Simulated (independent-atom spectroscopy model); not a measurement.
Calculated: angle-resolved photoelectron peak ratio of a uniform film on a substrate, with effective attenuation lengths from TPP-2M inelastic mean free paths (nominal band gaps) corrected for elastic scattering by the single-scattering albedo, Dirac-Hartree-Slater cross sections, magic-angle geometry in the dipole approximation. Angles are from the surface normal. Film Ta (15.1 g/cm³) on SrTiO₃ (5.12 g/cm³), photon energy 9251.7 eV, peaks Ta 3p3/2 (film) and Ti 1s (substrate).

Attenuation lengths: 7.08 nm for the film peak in the film, 4.49 nm for the substrate peak in the film and 5.83 nm in the substrate.

Question: The model is R = R∞·[1 − exp(−d/(L_f cos θ))]/exp(−d/(L_s cos θ)), with L_f and L_s the lengths of the film and substrate peaks in the film, and R∞ = 3.118 the ratio of the two bulk signals. How thick is the film?

```tsv
emission angle (°)	film/substrate ratio
0	1.05
10	1.07
20	1.13
30	1.26
40	1.49
45	1.66
50	1.90
55	2.25
```

Answer: d = 1.8 nm. At normal emission 1 − exp(−d/L_f) = 0.225 and exp(−d/L_s) = 0.670, which gives R ≈ 1.05.
